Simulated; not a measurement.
Problem. BaAg2SnSe4 in space group I222 (No. 23; Ba on 2a, Ag on 4j, Sn on 2c, Se on 8k) is relaxed with DFT-PBEsol with PAW potentials. What lattice parameters of the conventional cell result?

Solution. a = 7.059 Å, b = 7.413 Å, c = 8.319 Å.

Problem. Give the free coordinates with the occupied sites.

Solution. In one choice of origin and axes:

```json
[
 {"atom": "Ba", "site": "2a", "symmetry": "222", "x": "0.0000", "y": "0.0000", "z": "0.0000"},
 {"atom": "Ag", "site": "4j", "symmetry": "..2", "x": "0.0000", "y": "0.5000", "z": "0.1777"},
 {"atom": "Sn", "site": "2c", "symmetry": "222", "x": "0.0000", "y": "0.0000", "z": "0.5000"},
 {"atom": "Se", "site": "8k", "symmetry": "1", "x": "0.2069", "y": "0.1993", "z": "0.3228"}
]
```

Problem. Is it a metal or does it have a gap at this level?

Solution. No gap at this level.

The first step of the workflow began from a Materials Project structure, measured or hypothetical; the Crystallography Open Database files this formula in space group No. 23, but the cells were not matched. Its standing as an ambient phase is unchecked. The cell was relaxed with PBEsol under the symmetry of its start; its stability against distortions is not shown here. No spin polarisation was allowed. Scalar-relativistic: spin–orbit coupling is off unless named, which matters more the heavier the elements.

Potentials: the later of the program's two PAW sets.
